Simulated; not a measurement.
ZrO2:
```
CELL_PARAMETERS angstrom
      3.47412     0.00000     0.00000
      0.00000     3.47412     0.00000
      0.00000     0.00000    30.00000
ATOMIC_POSITIONS crystal
  Zr 0.00000 0.00000 0.50000
  O  0.50000 0.00000 0.53126
  O  0.00000 0.50000 0.46874
```
Free-standing layer in the xy plane with vacuum along z and no interaction between images.

Relaxed with r²SCAN+D4. The unnamed program at the r²SCAN+D4 level (PAW) gives a gap of 4.89 eV.

Q: What gap does HSE06 give on the same cell (PAW)?

A: 5.96 eV, 1.06 eV more. The hybrid was solved on a coarser mesh and at special points; its gap is the smallest among all of these.

```csv
k,v1 r²SCAN+D4,c1 r²SCAN+D4,v1 HSE06,c1 HSE06
Γ,0.00,5.54,…,…
M,-0.18,4.89,-0.19,5.96
X,-0.20,5.29,…,…
```

Q: Top valence (v1) and lowest conduction level (c1) in eV from each method's valence maximum (which need not be a listed point): supply the withheld HSE06 values.

A: 
- X, v1 HSE06: -0.21
- X, c1 HSE06: 6.35
- Γ, v1 HSE06: 0.00
- Γ, c1 HSE06: 6.40

Cost on shared cores: the r²SCAN+D4 run (SCF on a 10×10×1 mesh, then bands and DOS) about 3 core-minutes (a rough figure), the HSE06 run (SCF on 8×8×1, then a few points) roughly 12 core-minutes; the tasks are unlike.

Space group P-4m2. The layer was typed in or built on a layer type; whether it exists free-standing was not checked. The cell was relaxed with r²SCAN+D4 under the symmetry of its start; whether a distortion lowers the energy is not shown. No spin polarisation was allowed. Scalar-relativistic: spin–orbit coupling is off unless named, which matters more the heavier the elements.

Potentials: the later of the program's two PAW sets.
